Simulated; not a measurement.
CdTe (rock salt), conventional cell a = b = c = 6.125 Å, α = β = γ = 90.00°. The calculation uses the primitive cell of 2 atoms, to which meshes and values per cell refer.

Trigonal deformation path: ratio = (stretch along [111]) / (stretch normal to [111]), with the cubic cell at 1. The volume and the fractional atomic positions are held.

The numbers are results of PBE (plane waves to 420 eV, PAW, scalar-relativistic), not measurements. Energies are extrapolated to zero smearing. Meshes differ from point to point; differences under 0.01 eV/atom mean nothing. k meshes: 12×12×12, 13×13×13, 14×14×14. CdTe was relaxed with its symmetry unable to fall. Spin-orbit coupling is left out, though Te is heavy. This is one of several known forms of CdTe; the measured ambient cells at hand have space group No. 216. The zero of ΔE is the cubic cell at ratio 1.

**Question.** What ΔE (eV/atom) does the calculation give at ratio = 0.440, 0.726, 0.840, 0.897, 0.954, 1.126, 1.183, 1.240?

**Answer.** 
```
ratio  ΔE (eV/atom)
-----  ------------
0.440          0.36
0.726          0.18
0.840          0.06
0.897          0.02
0.954          0.00
1.126          0.03
1.183          0.06
1.240          0.10
```

(A scan under strain: stresses follow from slopes of the energy per volume, elastic moduli from its curvatures.)
